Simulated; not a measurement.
Input:

Input:
```yaml
crystal:
  lattice:
    - [2.8673416011, 0.0, 0.0]
    - [-1.4336708005, 2.4831906679, 0.0]
    - [0.0, 0.0, 40.0]
  periodic: [true, true, false]
  atoms:
    - { symbol: N, position: [0.3333333333, 0.6666666667, 0.4117103633] }
    - { symbol: Si, position: [0.6666666667, 0.3333333333, 0.4240883077] }
    - { symbol: N, position: [0.6666666667, 0.3333333333, 0.4680068363] }
    - { symbol: Sc, position: [0.0, 0.0, 0.5] }
    - { symbol: N, position: [0.3333333333, 0.6666666667, 0.5319931637] }
    - { symbol: Si, position: [0.3333333333, 0.6666666667, 0.5759116923] }
    - { symbol: N, position: [0.6666666667, 0.3333333333, 0.5882896367] }
kpoints:
  mp_grid: { grid: [24, 24, 1] }
basis: { xc_grid: 2 }
hamiltonian:
  xc: pbe
  pseudopotentials: { paw: { folder: ./paw }, kind: paw }
scf:
  occupations: { method: gaussian, width: 0.05 }
relax:
  f_tol: 0.005
  max_steps: 150
output:
  eigenvalues: true
  stress: true
  write_potential: true
  volumetric_format: []
```

Output (shortened):

```
WARN output.stress: scf.convergence.dr2_threshold = 2.5e-8 eV (the default of a walk held to its f_tol) is looser than the 7e-10 eV advised for a printed …
Pseudopotential: N, paw, valence charge 5
Pseudopotential: Si, paw, valence charge 4
Pseudopotential: Sc, paw, valence charge 11
Functional definition: PBE
Crystal: 7 atoms, lattice volume = 284.806 Å³
Basis set: ecut = 420 eV, 5581 PW (Γ), exchange–correlation on 40×40×540 points (8 copies of the dense FFT grid, shifted against one another)
Bands: 27, of which v1, the nominal top of the filled ones, is band 20 counted from 1 (19 counted from 0)
Symmetry: 12 space group operations
Space group: P-3m1 (ITA 164), of the structure as read, at distance tolerance 6.6e-5 Å
k-points: 61 of 576
SCF 1 converged in 11 iterations: F = -4948.918584 eV  dr2 = 4.35e-9
relax step   1: F+E_penalty+E_count = -4948.91858362 eV  Δ(F+E_penalty+E_count) = +0.000e0 eV  max|allowed force component| = 7.803e-1 eV/Å  Δτ_max = 0.0000 Å  (11 SCF iters, dr2 threshold 6.25e-7 eV, accepted)
Crystal: 7 atoms, lattice volume = 284.806 Å³
SCF 2 converged in 5 iterations: F = -4948.974085 eV  dr2 = 1.29e-5
  Residual-converged pass: ⟨swp⟩=1.0  Hψ=1894  notcnv=0  max |occ|·‖R‖ = 7.1e-9 eV (tolerance 1.0e-8 eV)  dr2=1.29e-5  dr2_onsite=6.87e-7  max |Δocc| = 7.5e-11
relax step   2: F+E_penalty+E_count = -4948.97408535 eV  Δ(F+E_penalty+E_count) = -5.550e-2 eV  max|allowed force component| = 4.478e-1 eV/Å  Δτ_max = 0.0604 Å  (5 SCF iters, dr2 threshold 3.81e-5 eV, accepted)
Crystal: 7 atoms, lattice volume = 284.806 Å³
SCF 3 converged in 5 iterations: F = -4948.982286 eV  dr2 = 1.36e-6
relax step   3: F+E_penalty+E_count = -4948.98228579 eV  Δ(F+E_penalty+E_count) = -8.200e-3 eV  max|allowed force component| = 6.968e-2 eV/Å  Δτ_max = 0.0174 Å  (5 SCF iters, dr2 threshold 1.25e-5 eV, accepted)
Crystal: 7 atoms, lattice volume = 284.806 Å³
SCF 4 converged in 7 iterations: F = -4948.982437 eV  dr2 = 4.18e-10
relax step   4: F+E_penalty+E_count = -4948.98243698 eV  Δ(F+E_penalty+E_count) = -1.512e-4 eV  max|allowed force component| = 5.933e-2 eV/Å  Δτ_max = 0.0067 Å  (7 SCF iters, dr2 threshold 3.03e-7 eV, accepted)
Crystal: 7 atoms, lattice volume = 284.806 Å³
SCF 5 converged in 5 iterations: F = -4948.982636 eV  dr2 = 5.94e-8
relax step   5: F+E_penalty+E_count = -4948.98263590 eV  Δ(F+E_penalty+E_count) = -1.989e-4 eV  max|allowed force component| = 2.063e-3 eV/Å  Δτ_max = 0.0039 Å  (5 SCF iters, dr2 threshold 2.20e-7 eV, accepted)
Crystal: 7 atoms, lattice volume = 284.806 Å³
SCF 6 converged in 3 iterations: F = -4948.982636 eV  dr2 = 2.97e-9
relax step   6: F+E_penalty+E_count = -4948.98263593 eV  Δ(F+E_penalty+E_count) = -3.689e-8 eV  max|allowed force component| = 2.258e-3 eV/Å  Δτ_max = 0.0000 Å  (3 SCF iters, accepted)
WARN: The output density's exchange-correlation potential varies sharply where the density is thin …
SCF converged after 3 iterations
Stability not checked: this state was not tested for a lower state beside it, because too few of the mixer's solves of this state at the end of the SCF gave a …
Free energy (F): -4948.982636 eV
Harris-Foulkes:  -4948.982636 eV  (|F-HF|=3.66e-9)
Internal energy: -4948.981441 eV  (E = F + TS)
E sigma→0 (E₀):  -4948.982039 eV
Entropy (-TS):   -0.001195 eV (-0.171 meV/atom)
Fermi energy:    -6.948889 eV
--- Per-component energies (eV) ---
  E_band       = -710.863292
  E_kinetic    = 828.831244
  E_local      = -140555.896748  (includes V_loc(G=0)·N_el)
  E_nonlocal   = 324.430601
  E_hartree    = 69730.201273
  E_xc         = -443.651764
  E_vxc        = -511.915017  (∫ρ·V_xc dr)
  E_paw        = -2526.385516  (= ΣΔE_a)
  E_vpaw       = -256.717230  (= ΣTr[D̂ρ^β])
  E_aug_tail   = 0.003471  (compensation charges beyond the density's cutoff)
  E_ewald      = 67693.485998
  E_smearing   = -0.001195  (= −TS)
  E_closure    = 0.000000  (closes the sum)
  Σ components = -4948.982636   (vs F -4948.982636, Δ=0.00e0)
--- Forces (eV/Å), atoms counted from 1 ---
  atom   1  N      0.00000000     0.00000000     0.00003284
  atom   2  Si     0.00000000     0.00000000     0.00057678
  atom   3  N      0.00000000     0.00000000    -0.00225826
  atom   4  Sc     0.00000000     0.00000000     0.00000000
  atom   5  N      0.00000000     0.00000000     0.00225826
  atom   6  Si     0.00000000     0.00000000    -0.00057678
  atom   7  N      0.00000000     0.00000000    -0.00003284
  max |Σ_I F_I| component: 3.70e-17 eV/Å
--- 2D stress c σ (N/m, compression-positive) ---
       24.443589       0.000000       0.000000
        0.000000      24.443589       0.000000
        0.000000       0.000000       0.000000
  P = ½ c Tr σ = 24.4436 N/m
--- Band table (eV; the first three rows and the last of 61) ---
  k-point 0: bands = ["-54.0020", "-32.8427", "-32.2034", "-32.2034", "-24.3800", "-24.3172", "-21.0503", "-20.1373", "-13.0796", "-11.6187", "-9.2057", "-9.2057", "-9.1934", "-9.1934", "-9.1450", "-8.0444", "-7.7230", "-7.7230", "-5.9792", "-5.9792", …
  k-point 1: bands = ["-53.9984", "-32.8367", "-32.2267", "-32.2079", "-24.3504", "-24.2887", "-21.0242", "-20.1318", "-13.0462", "-11.6233", "-9.4062", "-9.3609", "-9.2373", "-9.2247", "-9.0470", "-8.0868", "-7.7141", "-7.6791", "-6.0982", "-6.0111", …
  k-point 2: bands = ["-53.9880", "-32.8190", "-32.2943", "-32.2209", "-24.2619", "-24.2037", "-20.9477", "-20.1160", "-12.9492", "-11.6385", "-9.8039", "-9.7711", "-9.3278", "-9.3146", "-8.9698", "-8.1709", "-7.6910", "-7.6239", "-6.4215", "-6.0996", …
  k-point 60: bands = ["-53.7626", "-33.0631", "-33.0631", "-32.4305", "-21.2885", "-21.2885", "-19.8297", "-19.8297", "-14.3150", "-14.3150", "-13.7813", "-13.7485", "-10.4195", "-10.4195", "-10.1047", "-10.1047", "-9.4153", "-8.3555", "-7.6808", "-7.6808", …
  ° read free of the cell's end (the report's vacuum.weakly_bound_levels)
--- Relaxed structure (6 steps of the walk, 6 accepted, 0 SCFs on fresh bases) ---
  F+E_penalty+E_count = -4948.98263593 eV   max|allowed force component| = 2.258e-3 eV/Å
  cell:  # Å, volume = 284.8062 Å³
    - [2.8673416011112316, -2.8867516664578518e-11, 0.0]
    - [-1.4336708005306158, 2.483190667904707, 0.0]
    - [0.0, 0.0, 40.0]
  atoms:
    - { symbol: N, position: [0.33333333333333326, 0.6666666666666666, 0.4096939861415932] }
    - { symbol: Si, position: [0.6666666666666666, 0.33333333333333326, 0.4231346582181043] }
    - { symbol: N, position: [0.6666666666666666, 0.33333333333333326, 0.46692313324529455] }
    - { symbol: Sc, position: [0.0, 0.0, 0.49999999999999994] }
    - { symbol: N, position: [0.33333333333333326, 0.6666666666666666, 0.5330768667547054] }
    - { symbol: Si, position: [0.33333333333333326, 0.6666666666666666, 0.5768653417818957] }
    - { symbol: N, position: [0.6666666666666666, 0.33333333333333326, 0.5903060138584068] }
```

Cost: around 90 core-seconds (rough) on shared cores.

This run is a variant of the relaxed cell: strain -4 % along x, -4 % along y, atoms relaxed. It was run without spin polarisation, though the cell holds an odd number of electrons (39); whether a magnetic state lies lower was not tested.

The layer was typed in or built on a layer type; whether it exists free-standing was not checked. The strained cell keeps its size and symmetry.

Potentials: the earlier of the program's two PAW sets.

The program is a plane-wave DFT code.
